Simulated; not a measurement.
**Property card for Al2HgSe4**

Al$_{2}$HgSe$_{4}$:
```
Al2HgSe4
1.0
   -2.86485     2.86485     5.38746
    2.86485    -2.86485     5.38746
    2.86485     2.86485    -5.38746
Al Hg Se
2 1 4
Direct
  0.25000   0.75000   0.50000
  0.50000   0.50000   0.00000
  0.00000   0.00000   0.00000
  0.12065   0.58266   0.98355
  0.41734   0.40088   0.53799
  0.59912   0.13711   0.01645
  0.86289   0.87935   0.46201
```

Space group I-4 (No. 82); conventional cell a = b = 5.730 Å, c = 10.775 Å, α = β = γ = 90.00°.

Method: the unnamed program at the PBEsol level (PAW). Geometry: relaxed at this level of theory. Other levels are named where they apply.

**Cell and energy**

```
Quantity                                                       Value
-----------------------------------------------------  -------------
Volume per atom                                             25.27 Å³
Density                                                   5.36 g/cm³
Formation energy from the elements (no fitted shifts)  -0.67 eV/atom
```

**Electronic structure**

```
Item                                                                               Value
------------------------------------------------  --------------------------------------
Band gap                                                                1.47 eV (direct)
Valence-band maximum                                                                at Γ
Conduction-band minimum                                                             at Γ
Electron effective mass                           0.13, 0.13, 0.26 mₑ (principal values)
Electron effective mass with spin–orbit coupling  0.13, 0.13, 0.26 mₑ (principal values)
Hole effective mass, band 1 of 2 at the edge             0.94 along x, 0.72 along z (mₑ)
Hole effective mass, band 2 of 2 at the edge             0.14 along x, 0.72 along z (mₑ)
HSE06 gap on the PBEsol cell                                                     2.46 eV
Gap with spin–orbit coupling                                                     1.35 eV
```

**Mechanics**

```
Property                                                                                                                                 Result
-----------------------------------------------------------  ----------------------------------------------------------------------------------
Bulk modulus (Birch–Murnaghan fit)                                                                                                     37.0 GPa
Pressure derivative B′                                                                                                                      4.9
Elastic constants (relaxed ions, GPa)                        C11 = 53.3, C12 = 23.9, C13 = 30.6, C33 = 53.7, C44 = 29.7, C66 = 26.0, C16 = -0.6
Mechanical stability                                                                                     stable (all eigenvalues of C positive)
Hill bulk and shear moduli                                                                                                    36.6 and 20.3 GPa
Young's modulus                                                                                                                        51.3 GPa
Poisson's ratio                                                                                                                            0.27
Debye temperature from the elastic constants                                                                                              220 K
Piezoelectric stress constants (proper, relaxed ions, C/m²)      e14 = e25 = 0.22, e15 = 0.10, e24 = -0.10, e31 = 0.04, e32 = -0.04, e36 = 0.18
```

**Dielectric response**

```
Property                                                                   Result
----------------------------------------  ---------------------------------------
Electronic dielectric constant ε∞ (DFPT)                7.63 (xx = yy), 7.13 (zz)
Born charges (a third of the trace)       Al +2.49 to +2.56, Hg +2.50, Se -1.89 e
```

The workflow started from a Materials Project entry (that database holds measured and hypothetical structures alike); the Crystallography Open Database files this formula in space group No. 82, but the cells were not matched. Its standing as an ambient phase is unchecked. The cell was relaxed with PBEsol under the symmetry of its start; its stability against distortions is not shown here. Signs of piezoelectric constants follow the polarity of the cell as given. The references are the lowest solids computed at this level, not always the standard phases. Spin–orbit coupling is left out wherever it is not named.

Potentials: the later of the program's two PAW sets.
